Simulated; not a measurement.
Values for one crystal, relaxed and computed with plane-wave PAW PBE; other levels are named.

| Property | Result |
|---|---|
| Volume per atom | 16.29 Å³ |
| Electronic character | metallic (no gap) |
| Pressure derivative B′ | 4.8 |
| Density of states at the Fermi level | 0.06 states/eV per atom (mean over ±0.08 eV) |
| Bulk modulus (Birch–Murnaghan fit) | 880 kbar |
| Formation energy from the elements (no fitted shifts) | 0.042 eV/atom |

**Question.** Pick the material that matches.
A) ReSe2, CdI2 type
B) Cu2Se, F-43m (Cu on 4c, Cu on 4b, Se on 4a)
C) MoP, P-6m2 (Mo on 1a, P on 1d)
D) BP, P-6m2 (B on 1a, P on 1f)

**Answer.** B, Cu2Se, F-43m (Cu on 4c, Cu on 4b, Se on 4a)

The workflow started from an entry of the Crystallography Open Database (COD). Its standing as an ambient phase is unchecked. The cell was relaxed with PBE under the symmetry of its start; whether a distortion lowers the energy is not shown. The run is not spin-polarised. The references are the lowest solids computed at this level, not always the standard phases. Spin–orbit coupling is left out wherever it is not named.

Potentials: the later of the program's two PAW sets.
